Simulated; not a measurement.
A distorted cell of HgS (cinnabar type, space group P3_221):

```yaml
crystal:
  lattice:
    - [4.46492, 0.00000, 0.00000]
    - [-2.23246, 3.86673, 0.00000]
    - [0.00000, 0.00000, 19.51646]
  atoms:
    - { symbol: Hg, position: [0.77481, 0.01120, 0.33606] }
    - { symbol: Hg, position: [0.76362, 0.98880, 0.83061] }
    - { symbol: Hg, position: [0.99440, 0.75194, 0.16803] }
    - { symbol: Hg, position: [0.00560, 0.78649, 0.66531] }
    - { symbol: Hg, position: [0.24247, 0.24806, 0.99864] }
    - { symbol: Hg, position: [0.21911, 0.21351, 0.50136] }
    - { symbol: S, position: [0.43913, 0.00000, 0.08333] }
    - { symbol: S, position: [0.45464, 0.00000, 0.58333] }
    - { symbol: S, position: [0.99298, 0.44725, 0.42097] }
    - { symbol: S, position: [0.00702, 0.44651, 0.91236] }
    - { symbol: S, position: [0.56050, 0.55349, 0.25431] }
    - { symbol: S, position: [0.54573, 0.55275, 0.74569] }
```

Level of theory: PBE (plane waves to 420 eV, PAW, scalar-relativistic). k mesh 9×9×2 (Γ-centred), Fermi-Dirac smearing 0.05 eV. Compression counts positive. HgS was relaxed with its symmetry unable to fall. Spin-orbit coupling is left out, though Hg is heavy. The relaxed volume of HgS is well above the measured one; the method has no dispersion term.

**Question.** Predict the force on every atom, in eV/Å.

**Answer.** 
| atom | Fx | Fy | Fz |
|---|---|---|---|
| Hg1 | 0.001 | -0.109 | -0.134 |
| Hg2 | 0.001 | 0.109 | 0.134 |
| Hg3 | -0.041 | 0.164 | -0.060 |
| Hg4 | 0.027 | -0.172 | 0.073 |
| Hg5 | -0.041 | -0.164 | 0.060 |
| Hg6 | 0.027 | 0.172 | -0.073 |
| S7 | 0.016 | 0.000 | 0.000 |
| S8 | -0.013 | 0.000 | 0.000 |
| S9 | 0.020 | -0.007 | -0.030 |
| S10 | -0.007 | -0.006 | 0.038 |
| S11 | -0.007 | 0.006 | -0.038 |
| S12 | 0.020 | 0.007 | 0.030 |

(A displaced cell: forces are minus the slopes of the energy, force constants its curvatures, and phonons follow from these.)
